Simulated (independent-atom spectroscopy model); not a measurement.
k-ratios are calculated against notional pure-element standards by Monte Carlo with 8000 tracks; absorption is included, secondary fluorescence is not, and H to Be give no line.

Q: At 10 keV and take-off angle 40° a compound of density 2.611 g/cm³ gives the k-ratios Y Lα 0.422, Cl Kα 0.525. It holds only these elements. What is its simplest formula?

A: The composition follows by iterating the matrix correction: YCl₃, with mass fractions Y 45.5 %, Cl 54.5 %. The matrix corrections, mass fraction over k-ratio, are Y 1.08, Cl 1.04; the escaping fractions of the generated X-rays are Y 0.92, Cl 0.87.

Run: 0.48 s of CPU time on 1 thread of Intel(R) Xeon(R) Processor @ 2.60GHz (shared host), peak memory 0.87 GiB. The time includes the standards where they had not yet been cached.
